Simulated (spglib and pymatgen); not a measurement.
Space group Fm-3m (No. 225); a = 9.3453 Å, b = 9.3453 Å, c = 9.3453 Å, α = 90.00°, β = 90.00°, γ = 90.00°

```
atom  site  symmetry       x       y       z
----  ----  --------  ------  ------  ------
Cs      8c      -43m  0.2500  0.2500  0.2500
Na      4b      m-3m  0.5000  0.5000  0.5000
Bi      4a      m-3m  0.0000  0.0000  0.0000
F      24e      4m.m  0.0000  0.0000  0.2445
```

Q: How many optical modes are there at Γ, of which symmetry, and which show in IR and Raman spectra?

A: Point group m-3m, 10 atoms in the primitive cell, 30 modes. Γ = A1g + Eg + T1g + 2T2g + 5T1u + T2u. Acoustic: T1u. IR active: 4T1u. Raman active: A1g + Eg + 2T2g. Silent: T1g + T2u. (Labels as in phonopy's character tables, standard setting.)

Structure: Materials Project mp-560790, relaxed with DFT. Worked out with spglib and pymatgen to 0.01 Å.
